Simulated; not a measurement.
Input:

CrB2:
```xyz
3
Lattice="-1.4138 1.4138 2.9584 1.4138 -1.4138 2.9584 1.4138 1.4138 -2.9584" Properties=species:S:1:pos:R:3 pbc="T T T"
Cr     0.0000     0.0000     0.0000
B      0.0000     0.0000     2.1118
B      0.0000     0.0000     3.8050
```

This is the PBEsol-relaxed structure.

**Question.** All from PBEsol (plane waves, PAW), unless another level is named. Estimate the electronic character.

**Answer.** metallic (no gap).

**Question.** Next, the formation energy from the elements (no fitted shifts)?

**Answer.** 0.28 eV/atom.

**Question.** Next, the density of states at the Fermi level?

**Answer.** 0.76 states/eV per atom (mean over ±0.08 eV).

Space group I4/mmm (MoSi2 or CaC2 type). A made-up cell: these elements were put on the sites of a structure type; neither database checked (COD, Materials Project) lists it. COD files the formula under space group No. 191, so this cell is another polymorph or a model. Whether it is the stable phase at ambient conditions was not checked. The cell was relaxed with PBEsol under the symmetry of its start; of distortions, only those at the zone centre were tested. The workflow began spin-polarised and lost its moments. The references are the lowest solids computed at this level, not always the standard phases.

Potentials: the earlier of the program's two PAW sets. The files were generated under PBE; for other functionals the program regenerates the frozen cores, and for LDA and PBEsol the local potential too.
